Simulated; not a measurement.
**209Bi nuclear quadrupole resonance in Bi2Se3 under strain**

Cell: an entry of the Crystallography Open Database (COD), relaxed with PBE at fixed cell and then changed (z compressed by 1 %, ions relaxed).

```cif
data_structure
_symmetry_space_group_name_H-M 'P 1'
_symmetry_Int_Tables_number 1
_cell_length_a 9.3313
_cell_length_b 9.3313
_cell_length_c 9.3313
_cell_angle_alpha 24.312
_cell_angle_beta 24.312
_cell_angle_gamma 24.312
_cell_volume 121.06
loop_
_atom_site_label
_atom_site_type_symbol
_atom_site_fract_x
_atom_site_fract_y
_atom_site_fract_z
_atom_site_occupancy
Bi1 Bi 0.59716 0.59716 0.59716 1
Bi2 Bi 0.40284 0.40284 0.40284 1
Se3 Se 0.79591 0.79591 0.79591 1
Se4 Se 0.20409 0.20409 0.20409 1
Se5 Se 0.00000 0.00000 0.00000 1
```

Sites (sets of like atoms) are named by element and the number of their first atom in this list.

All values are calculated (DFT, PBE, plane waves and PAW, scalar-relativistic, 420 eV cutoff, Γ-centred 14×14×14 k-points, Fermi–Dirac smearing 0.05 eV), not measured.

209Bi: I = 9/2, Q = -516.0 mb (year-2017 value). Static lattice, zero field.

Q: At which frequencies do the 209Bi NQR lines lie?

A: For I = 9/2 and η = 0 the lines are |C_Q|/24 times 1, 2, 3 and 4; η shifts the lowest up most.

| site | atoms | V_zz (10²¹ V/m²) | C_Q (MHz) | η | line frequencies (MHz) |
| --- | --- | --- | --- | --- | --- |
| Bi | 1, 2 | 2.36 | -29.4 | 0.00 | 1.23, 2.45, 3.68, 4.91 |

An axis of threefold or higher order runs through Bi, so V_zz lies along it and η is zero.

The run finds no gap above 0.1 eV (a metal, or nearly one), so the gradients can move by 10 % or more with the k-mesh. Spin–orbit coupling is left out, which by the program's warning shifts gradients at and beside heavy atoms such as Bi by some per cent, and by up to a factor of two. Newer work puts Q(²⁰⁹Bi) near −420 mb, which would lower these couplings by about a fifth. Semilocal functionals make gaps too small and can close them, so the real compound need not be a metal. At this changed cell the PBE pressure is 13 GPa.

The relaxation (3 steps) took 2.2 min of wall time (2.2 min of CPU time) and 1.5 GiB at its peak, on 1 thread of Intel Xeon 6975P-C (Granite Rapids) (x86_64; 16 cores open to the job, memory cap 3.0 GiB, no GPU), a shared host with a load of 0.5 a core.
